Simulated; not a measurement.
Hf:
```
Hf
1.0
    3.16047     0.00000     0.00000
   -1.58023     2.73704     0.00000
    0.00000     0.00000     4.99560
Hf
2
Direct
  0.33333   0.66667   0.75000
  0.66667   0.33333   0.25000
```

Relaxed with PBEsol. Special points in fractions of this cell's reciprocal vectors: Γ (0.000, 0.000, 0.000); M (0.500, 0.000, 0.000); K (0.333, 0.333, 0.000); A (0.000, 0.000, 0.500); L (0.500, 0.000, 0.500); H (0.333, 0.333, 0.500).

**Question.** List the band energies nearest the Fermi level at these points for PBEsol (plane waves, PAW).

**Answer.** In eV from the Fermi level; about four levels below and three above (degenerate sets whole), none deeper than 8.9 eV; points with the same levels are listed once.

```csv
k,below,above
Γ,-7.51 -3.83,0.79 1.16 1.16
M,-3.43 -2.89 -2.35 -0.74,0.74 0.91 1.72
K,-2.28 -1.83 -1.83 -1.47,0.36 0.36 2.10
A,-5.47 -5.47,0.14 0.14 1.04 1.04 1.04 1.04
L,-3.54 -3.54 -1.06 -1.06,1.31 1.31 2.70 2.70
H,-1.52 -1.52 -0.16 -0.16,2.56 2.56 5.23 5.23
```

Space group P6_3/mmc (hcp (Mg type)). The PBEsol relaxation kept the symmetry of its start. The run is not spin-polarised. Scalar-relativistic: spin–orbit coupling is off unless named, which matters more the heavier the elements.

Potentials: the earlier of the program's two PAW sets. The files were generated under PBE; for other functionals the program regenerates the frozen cores, and for LDA and PBEsol the local potential too.
